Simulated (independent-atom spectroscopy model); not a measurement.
# Angle-resolved photoemission from 1.2 nm PbS on Si

Simulated: angle-resolved photoelectron peak ratio of a uniform film on a substrate, with effective attenuation lengths from TPP-2M inelastic mean free paths (nominal band gaps) corrected for elastic scattering by the single-scattering albedo, Dirac-Hartree-Slater cross sections, magic-angle geometry in the dipole approximation. Angles are from the surface normal. Film PbS (7.18 g/cm³) on Si (2.33 g/cm³), photon energy 1486.7 eV, peaks Pb 4d5/2 (film) and Si 2s (substrate).

Attenuation lengths: 1.86 nm for the film peak in the film, 2.22 nm for the substrate peak in the film and 2.75 nm in the substrate.

The ratio is R = R∞·[1 − exp(−d/(L_f cos θ))]/exp(−d/(L_s cos θ)), with L_f and L_s the first two lengths and R∞ = 3.352 the ratio of the bulk signals, which holds the third.

```tsv
emission angle (°)	film/substrate ratio
0	2.73
10	2.79
20	2.96
30	3.28
40	3.86
45	4.30
50	4.92
55	5.80
```
